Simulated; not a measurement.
A starting guess for MoPt:

```
CELL_PARAMETERS angstrom
      3.07746     0.00000     0.00000
      0.00000     3.07746     0.00000
      0.00000     0.00000     3.07746
ATOMIC_POSITIONS crystal
  Pt 0.00000 0.00000 0.00000
  Mo 0.50000 0.50000 0.50000
```

What pressure does PBE in a plane-wave PAW code find here?

29.1 GPa.

Cell and atoms are relaxed under the start's symmetry. What changes?

The volume grows by 9.9 % and the energy changes by -120 meV/atom; space group Pm-3m. Structure at the end of this first relaxation, on a coarse k-mesh:
```
CELL_PARAMETERS angstrom
      3.17621     0.00000     0.00000
      0.00000     3.17621     0.00000
      0.00000     0.00000     3.17621
ATOMIC_POSITIONS crystal
  Pt 0.00000 0.00000 0.00000
  Mo 0.50000 0.50000 0.50000
```

The start of the workflow was typed in or built on a structure type; neither database checked (COD, Materials Project) lists it. Its standing as an ambient phase is unchecked. The cell was relaxed with PBE under the symmetry of its start; its stability against distortions is not shown here. The run is not spin-polarised. Its formation energy is positive at this level, so the cell may be metastable or incomplete. Scalar-relativistic: spin–orbit coupling is off unless named, which matters more the heavier the elements.

Potentials: the earlier of the program's two PAW sets.
